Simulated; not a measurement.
Bi:
```xyz
1
Lattice="3.1309 0.0000 0.0000 0.0000 3.1309 0.0000 0.0000 0.0000 26.0000" Properties=species:S:1:pos:R:3 pbc="T T F"
Bi     0.0000     0.0000    13.0000
```
Free-standing layer in the xy plane with vacuum along z and no interaction between images.

Relaxed with PBE.

**Question.** All from the unnamed program at the PBE level (PAW), unless another level is named. Give the electronic character.

**Answer.** metallic.

**Question.** Give the gap with spin–orbit coupling.

**Answer.** none.

**Question.** What about the work function?

**Answer.** 4.58 eV.

Space group P4/mmm (flat square-type). The layer was typed in or built on a layer type; whether it exists free-standing was not checked. It is flat by the symmetry kept. The PBE relaxation kept the symmetry of its start; whether a distortion lowers the energy is not shown. Spin–orbit coupling is left out wherever it is not named.

Potentials: the later of the program's two PAW sets.
